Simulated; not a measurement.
A geometry of PbO₂ away from equilibrium: the start of the relaxation of a relaxed PbO2 cell displaced along its unstable phonon at q = Γ (100i cm⁻¹), largest move 0.15 Å. These are PBE (plane waves to 420 eV, PAW, scalar-relativistic) values and carry that method's errors. Γ-centred k-mesh 11×11×3 on the run's cell (coarser than for final values), Fermi–Dirac smearing 0.05 eV.

```xyz
6
Lattice="3.2859 0.0000 0.0000 -1.6430 2.8457 0.0000 0.0000 0.0000 10.4074" Properties=species:S:1:pos:R:3 pbc="T T T"
Pb     0.0000     1.8971     7.8055
Pb     1.6430     0.9486     2.6018
O      0.0000     1.7471     1.3185
O      1.6430     1.0986     6.5221
O      1.6430     0.7986     9.0889
O      0.0000     2.0471     3.8852
```

**Question.** Which atoms carry the largest force, and which way does it point?

**Answer.** 0.22 eV/Å, on Pb1, Pb2 (atoms numbered as listed); on Pb1 its components are (0.00, -0.21, -0.05).

**Question.** What is the pressure?

**Answer.** +0.8 GPa, compression positive.

**Question.** How much energy per atom can still be gained by relaxing?

**Answer.** 0.36 eV/atom; the path ends in P6₃mc (No. 186).

No spin polarisation in the result. Without a van der Waals term the distances between weakly bound units are poorly fixed.

The run could not lose the symmetry of its start, so the end can be a saddle point.

The end of the path is a generated cell of PbO2: the first start was made by placing the elements on the sites of a structure type, and the end was not matched to a known phase here, so it may be hypothetical. Known forms of PbO2 include space group No. 136.
